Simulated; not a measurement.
Input:

Input:
```yaml
crystal:
  lattice:
    - [0.0, 1.7768959787, 1.7768959787]
    - [1.7768959787, 0.0, 1.7768959787]
    - [1.7768959787, 1.7768959787, 0.0]
  atoms:
    - { symbol: C, position: [0.5, 0.5, 0.5] }
    - { symbol: C, position: [0.75, 0.75, 0.75] }
kpoints:
  mp_grid: { grid: [13, 13, 13] }
  band_path:
    path:
      - [[0.0, 0.0, 0.0], [0.5, 0.0, 0.5], [0.625, 0.25, 0.625]]  # Γ-X-U
      - [[0.375, 0.375, 0.75], [0.0, 0.0, 0.0], [0.5, 0.5, 0.5], [0.5, 0.25, 0.75], [0.5, 0.0, 0.5]]  # K-Γ-L-W-X
      - [VBM, CBM]
    npoints: 18
basis: { xc_grid: 2 }
hamiltonian:
  xc: pbesol
  pseudopotentials: { kind: paw }
scf:
  n_extra_bands: 8
  convergence: { dr2_threshold: 0.0000000001 }
  occupations: { method: fixed }
checkpoint: { write: static.run }
output:
  forces: true
  stress: true
  eigenvalues: true
  cutoff_correction: 700 eV
  dos:
    e_range: [-15.0, 12.0]
    de: 0.05
    nscf_kmesh: { grid: [20, 20, 20] }
    projected: { site_lists: { cell: [C] } }
```

Output (shortened):

```
Pseudopotential: C, paw, valence charge 4
Functional definition: PBEsol
Crystal: 2 atoms, lattice volume = 11.221 Å³
Basis set: ecut = 420 eV, 229 PW (Γ), exchange–correlation on 36×36×36 points (8 copies of the dense FFT grid, shifted against one another)
Bands: 12, of which v1, the nominal top of the filled ones, is band 4 counted from 1 (3 counted from 0)
Symmetry: 48 space group operations
Space group: Fd-3m (ITA 227), of the structure as read, at distance tolerance 2.2e-5 Å
k-points: 84 of 2197
SCF iter   1: F=—  HF=-493.336833 eV  |F-HF|=—  |Δ(HF+E_count)|=         —  Δρ=5.73e-3  dr2=2.99e-3  ethr=1.77e-3  ⟨swp⟩=4.0  Hψ=4783  notcnv=0  defer=468
preconditioner: auto → none
SCF iter   2: F=—  HF=-493.335943 eV  |F-HF|=—  |Δ(HF+E_count)|=   8.90e-4  Δρ=2.02e-3  dr2=3.48e-4  ethr=3.74e-5  ⟨swp⟩=2.0  Hψ=1830  notcnv=0  defer=502
SCF iter   3: F=—  HF=-493.335888 eV  |F-HF|=—  |Δ(HF+E_count)|=   5.42e-5  Δρ=2.68e-4  dr2=3.07e-6  ethr=4.35e-6  ⟨swp⟩=3.0  Hψ=1262  notcnv=0  defer=501
SCF iter   4: F=—  HF=-493.335891 eV  |F-HF|=—  |Δ(HF+E_count)|=   2.87e-6  Δρ=3.29e-5  dr2=8.61e-8  ethr=3.83e-8  ⟨swp⟩=2.0  Hψ=1085  notcnv=0  defer=247
SCF iter   5: F=—  HF=-493.335891 eV  |F-HF|=—  |Δ(HF+E_count)|=   4.91e-7  Δρ=3.08e-6  dr2=4.55e-10  ethr=1.08e-9  ⟨swp⟩=2.0  Hψ=1085  notcnv=0  defer=247
SCF iter   6: F=-493.335891 eV  HF=-493.335891 eV  |F-HF|=5.68e-14  |Δ(HF+E_count)|=  9.04e-12  Δρ=8.47e-8  dr2=5.15e-13  ethr=1.25e-12  ⟨swp⟩=8.8  Hψ=4736  notcnv=0
SCF 1 converged in 6 iterations: F = -493.335891 eV  dr2 = 5.15e-13
NSCF: frozen V_eff on 16 k-points
NSCF: frozen V_eff on 16 k-points
NSCF: frozen V_eff on 16 k-points
NSCF: frozen V_eff on 13 k-points
NSCF: frozen V_eff on 7 k-points
NSCF: frozen V_eff on 10 k-points
NSCF: frozen V_eff on 11 k-points
NSCF: frozen V_eff on 7 k-points
NSCF: frozen V_eff on 10 k-points
NSCF: frozen V_eff on 9 k-points
NSCF: frozen V_eff on 2 k-points
NSCF: frozen V_eff on 11 k-points
NSCF: frozen V_eff on 6 k-points
NSCF: frozen V_eff on 10 k-points
NSCF: frozen V_eff on 11 k-points
NSCF: frozen V_eff on 11 k-points
NSCF: frozen V_eff on 1 k-points
NSCF: frozen V_eff on 7 k-points
NSCF: frozen V_eff on 5 k-points
NSCF: frozen V_eff on 4 k-points
NSCF: frozen V_eff on 2 k-points
NSCF: frozen V_eff on 129 k-points
NSCF: frozen V_eff on 256 k-points
SCF converged after 6 iterations
Free energy (F): -493.335891 eV
Harris-Foulkes:  -493.335891 eV  (|F-HF|=5.68e-14)
Internal energy: -493.335891 eV  (E = F + TS)
E sigma→0 (E₀):  -493.335891 eV
Estimated correction to a cutoff of 700 eV: -0.008129 eV
Fermi energy:    13.487156 eV
--- Per-component energies (eV) ---
  E_band       = 35.321033
  E_kinetic    = 184.676662
  E_local      = -120.848309  (includes V_loc(G=0)·N_el)
  E_nonlocal   = 53.509488
  E_hartree    = 26.157818
  E_xc         = -96.919297
  E_vxc        = -120.694878  (∫ρ·V_xc dr)
  E_paw        = -190.725330  (= ΣΔE_a)
  E_vpaw       = -13.637591  (= ΣTr[D̂ρ^β])
  E_aug_tail   = 0.000017  (compensation charges beyond the density's cutoff)
  E_ewald      = -349.229141
  E_core_change = 0.042201  (= ΣΔE_core)
  E_smearing   =  0.000000  (= −TS)
  E_closure    =  0.000000  (closes the sum)
  Σ components = -493.335891   (vs F -493.335891, Δ=0.00e0)
  [band-id]    e_kinetic+e_local+e_nonlocal+2·e_hartree+e_vxc+e_vpaw+e_augmentation_tail = 35.321026   (vs E_band 35.321033, Δ=-6.67e-6)
--- Forces (eV/Å), atoms counted from 1 ---
  atom   1  C      0.00000000     0.00000000     0.00000000
  atom   2  C      0.00000000     0.00000000     0.00000000
  max |Σ_I F_I| component: 3.70e-17 eV/Å
--- Stress (GPa, compression-positive) ---
        0.005184       0.000000       0.000000
        0.000000       0.005184       0.000000
        0.000000       0.000000       0.005184
  P = ⅓ Tr σ = 0.0052 GPa (0.052 kbar)
--- Band table (eV; the first three rows and the last of 84) ---
  k-point 0: bands = ["-8.1813", "13.4872", "13.4872", "13.4872", "19.0576", "19.0576", "19.0576", "27.0480", "32.5454", "40.0500", "40.0500", "40.8054"]
  k-point 1: bands = ["-8.0158", "12.4036", "13.2021", "13.2021", "19.4299", "19.4299", "19.7016", "27.1742", "32.8280", "37.9676", "37.9676", "40.1941"]
  k-point 2: bands = ["-7.5210", "10.1069", "12.5617", "12.5617", "20.2690", "20.2690", "20.7514", "27.5381", "33.4582", "36.3635", "36.3635", "39.2487"]
  k-point 83: bands = ["0.6501", "2.1140", "4.6524", "5.6481", "23.5548", "23.7083", "25.6869", "26.9519", "33.8595", "35.6522", "42.8232", "44.7414"]
```

Cost: about 5 core-seconds (a rough figure) on shared cores.

The cell was relaxed with PBEsol under the symmetry of its start.

Potentials: the later of the program's two PAW sets.

The program is a plane-wave DFT code.
